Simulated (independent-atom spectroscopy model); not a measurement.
X-ray reflectivity of Nb₂O₅ / Au / Al₂O₃ / Ag / Si

Simulated: specular X-ray reflectivity by Parratt recursion with Névot-Croce roughness and Henke factors; no beam divergence or background; θ is the grazing angle of incidence, not 2θ. Photon energy 17479.3 eV; layers from the top.

```
layer  density (g/cm³)  thickness (nm)  roughness of its top (nm)
Nb₂O₅             4.05            2.68                       0.22
   Au            19.09              22                       0.18
Al₂O₃              3.7            12.3                       0.26
   Ag              9.1            21.1                       0.76
   Si             2.33       substrate                       0.51
```

(θ (°), log₁₀ R): (0.060, -0.01), (0.070, -0.02), (0.080, -0.02), (0.090, -0.02), (0.100, -0.03), (0.110, -0.03), (0.120, -0.03), (0.130, -0.04), (0.140, -0.04), (0.150, -0.05), (0.160, -0.06), (0.170, -0.06), (0.180, -0.07), (0.190, -0.09), (0.200, -0.10), (0.210, -0.12), (0.220, -0.14), (0.230, -0.18), (0.240, -0.23), (0.250, -0.32), (0.260, -0.47), (0.270, -0.70), (0.280, -0.84), (0.290, -0.87), (0.300, -1.14), (0.310, -1.52), (0.320, -1.52), (0.330, -1.53), (0.340, -1.41), (0.350, -1.50), (0.360, -1.87), (0.370, -2.08), (0.380, -2.42), (0.390, -2.46), (0.400, -1.86), (0.410, -1.76), (0.420, -1.95), (0.430, -2.16), (0.440, -2.44), (0.450, -3.81)

The reflectivity stays below one half from 0.25° on. Away from its ends the grid shows 2 minima deeper than 0.02 in log₁₀ R, and log₁₀ R is -3.8 at 0.45°. Above the critical angle this step would barely resolve the fastest fringes.
